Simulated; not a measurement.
CdI2 in space group P-3m1 (No. 164; Pearson symbol hP9), plane-wave PAW r²SCAN+D4. The conduction-band minimum lies at M, with 3 equivalent valleys. Second derivatives d²E/dk² of the lowest band at one valley (eV·Å²), along Cartesian directions:

| direction | d²E/dk² |
|---|---|
| [100] | 22.04 |
| [010] | 12.08 |
| [001] | 6.189 |
| [110] | 17.07 |
| [101] | 14.13 |
| [011] | 5.544 |

### Question
Find the principal effective masses, the density-of-states mass and the conductivity mass.

### Answer
Off-diagonal terms follow from H_xy = H[110] − (H_xx + H_yy)/2, and m*/mₑ = 7.620 eV·Å² over each eigenvalue: 0.35, 0.55, 1.7. One valley's DOS mass (m₁m₂m₃)^(1/3) = 0.69, conductivity mass 3/(Σ 1/mᵢ) = 0.57 mₑ.

### Question
What effective density of states Nc follows at 300 K for parabolic valleys?

### Answer
Nc = 2.509e19 × 3 × (0.69)^(3/2) ≈ 4.3e19 cm⁻³.

The workflow started from a Materials Project entry (that database holds measured and hypothetical structures alike); the Crystallography Open Database files this formula in space group No. 164, but the cells were not matched. Whether it is the stable phase at ambient conditions was not checked. The r²SCAN+D4 relaxation kept the symmetry of its start; whether a distortion lowers the energy is not shown. Spin–orbit coupling is left out wherever it is not named.

Potentials: the later of the program's two PAW sets.

Edges and masses are those of Kohn–Sham bands, whose gap is no quasiparticle gap.
